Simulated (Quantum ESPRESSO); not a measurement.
## BPO4 (changed cell): field gradients at the nuclei

```
BO4P
1.0
   -2.15020     2.15020     3.39334
    2.15020    -2.15020     3.39334
    2.15020     2.15020    -3.39334
B P O
1 1 4
Cartesian
  2.15020   0.00000   1.69667
  0.00000   0.00000   0.00000
  1.11672   0.62847   0.86293
  0.62847   3.18368  -0.86293
  1.03348   1.52173   4.25627
  1.52173  -1.03348   2.53040
```
The cell was made here from a computed Materials Project entry: strained by +2 % along the unique axis and by -1 % across it, atoms relaxed (PBE without dispersion, pw.x of a modified build of Quantum ESPRESSO, symmetry kept). The parent is BPO4 in I-4; whether this form has been observed was not checked. Stability against distortions was not tested.

Convention: |Vzz| is the largest principal value, η_Q = (Vxx − Vyy)/Vzz, |C_Q| = |eQVzz/h|. Cores are frozen. Against all-electron runs on small test molecules, this scheme's |Vzz| missed by −2 to +6 % on O. P had no test against all-electron runs.

Quadrupole moments taken as inputs (sizes, barn, from the tables of PySCF and pymatgen): ¹¹B 0.0406, ¹⁷O 0.0256.

Problem. What do the calculations give at each independent site (field gradients by a PBE PAW density (pw.x of Quantum ESPRESSO, JTH datasets) with the all-electron reconstruction of Petrilli and co-workers, 22.5 Ha, k-mesh 7×7×7 through Γ)?

Solution. 
```csv
site,site symmetry,Vzz (a.u.),η_Q,∣C_Q∣ (MHz)
B (atom 1),-4,under 0.02,–,under 0.19 (¹¹B)
P (atom 2),-4,-0.078,0.00,–
"O (atoms 3, 4, 5, 6)",1,1.277,0.39,7.68 (¹⁷O)
```
